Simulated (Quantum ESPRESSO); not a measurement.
**Electric field gradients in SrCaS2 (changed cell)**

```xyz
4
Lattice="4.1323 0.0000 0.0000 0.0000 4.1323 0.0000 0.0000 0.0000 6.0189" Properties=species:S:1:pos:R:3 pbc="T T T"
Sr     0.0000     0.0000     0.0000
Ca     2.0662     2.0662     3.0095
S      0.0000     0.0000     3.0095
S      2.0662     2.0662     0.0000
```
The cell was made here from a computed Materials Project entry: strained by +2 % along the unique axis and by -1 % across it, atoms relaxed (PBE without dispersion, pw.x of a modified build of Quantum ESPRESSO, symmetry kept). The parent is SrCaS2 in P4/mmm; whether this form has been observed was not checked. Stability against distortions was not tested.

Computed: field gradients by a PBE PAW density (pw.x of Quantum ESPRESSO, JTH datasets) with the all-electron reconstruction of Petrilli and co-workers, 20 Ha, k-mesh 6×6×4 through Γ.

```
site         site symmetry  Vzz (10²¹ V/m²)   η_Q  ∣C_Q∣ (MHz)
-----------  -------------  ---------------  ----  -----------
Sr (atom 1)          4/mmm             2.49  0.00  18.4 (⁸⁷Sr)
Ca (atom 2)          4/mmm             0.86  0.00  0.85 (⁴³Ca)
S1 (atom 3)          4/mmm            -1.64  0.00   2.70 (³³S)
S2 (atom 4)          4/mmm             3.33  0.00   5.45 (³³S)
```

Quadrupole moments taken as inputs (sizes, barn, from the tables of PySCF and pymatgen): ⁸⁷Sr 0.305, ⁴³Ca 0.0408, ³³S 0.0678.

Convention: |Vzz| is the largest principal value, η_Q = (Vxx − Vyy)/Vzz, |C_Q| = |eQVzz/h|. Cores are frozen. Against all-electron runs on small test molecules, this scheme's |Vzz| missed by −3 % on S. Sr, Ca had no test against all-electron runs. Static lattice: thermal averaging is not included.
